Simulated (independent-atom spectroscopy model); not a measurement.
Model calculation of the specular X-ray reflectivity by Parratt recursion with Névot-Croce roughness and Henke factors; no beam divergence or background; θ is the grazing angle of incidence, not 2θ. Photon energy 8047.8 eV (λ = 1.5406 Å).

Q: A film of BN lies on Si (density 2.33 g/cm³, roughness 0.48 nm). What thickness, density and surface roughness give this curve?

(θ (°), log₁₀ R): (0.080, 0.00), (0.110, 0.00), (0.140, 0.00), (0.170, 0.00), (0.200, -0.03), (0.230, -0.47), (0.260, -2.55), (0.290, -1.41), (0.320, -1.80), (0.350, -2.75), (0.380, -2.13), (0.410, -2.29), (0.440, -3.15), (0.470, -2.84), (0.500, -2.66), (0.530, -3.13), (0.560, -3.73), (0.590, -3.14), (0.620, -3.21), (0.650, -3.96), (0.680, -3.89), (0.710, -3.50), (0.740, -3.77), (0.770, -4.80), (0.800, -4.08), (0.830, -3.89), (0.860, -4.35), (0.890, -5.27), (0.920, -4.32), (0.950, -4.29), (0.980, -4.99), (1.010, -5.30), (1.040, -4.59), (1.070, -4.70), (1.100, -5.80), (1.130, -5.34), (1.160, -4.88), (1.190, -5.14), (1.220, -6.95), (1.250, -5.45), (1.280, -5.19), (1.310, -5.59), (1.340, -6.82), (1.370, -5.62), (1.400, -5.51), (1.430, -6.04), (1.460, -6.52), (1.490, -5.83), (1.520, -5.84), (1.550, -6.42)

A: The curve was made with thickness 38.4 nm, density 1.8 g/cm³ and roughness 0.99 nm. In a fit the fringe spacing fixes the thickness, the fringe contrast the density (the film is lighter than the substrate, whose critical angle can dominate), and the decay at high angle the roughness. Three successive clear minima on this grid, from 1.22° to 1.46°, give λ/(2Δsin θ) ≈ 37 nm without a refraction correction.
